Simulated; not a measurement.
HfN (rock salt), relaxed and computed with several functionals (plane waves, PAW).

```csv
functional,a (Å),ΔH_f (eV/atom),B₀ by P(V) fit (GPa),K_Hill (GPa),G_Hill (GPa),Θ_D (K)
LDA,4.468,-2.07,301,302,176,519
PBEsol,…,…,…,…,…,…
r²SCAN,4.526,-1.87,282,282,166,507
```

Task: Some entries are withheld; supply them.

Result: 
- PBEsol, a (Å): 4.502
- PBEsol, ΔH_f (eV/atom): -1.87
- PBEsol, B₀ by P(V) fit (GPa): 284
- PBEsol, K_Hill (GPa): 284
- PBEsol, G_Hill (GPa): 167
- PBEsol, Θ_D (K): 507

All cells were relaxed under the symmetry of their starts (and spin orders); stability against distortions was not tested throughout. Rows with no word on spin ran without spin polarisation. Spin–orbit coupling is left out wherever it is not named.

Potentials: the later of the program's two PAW sets.

The program is a plane-wave DFT code.

Formation energies count from the lowest solids of the elements computed at the same level, not from gases.
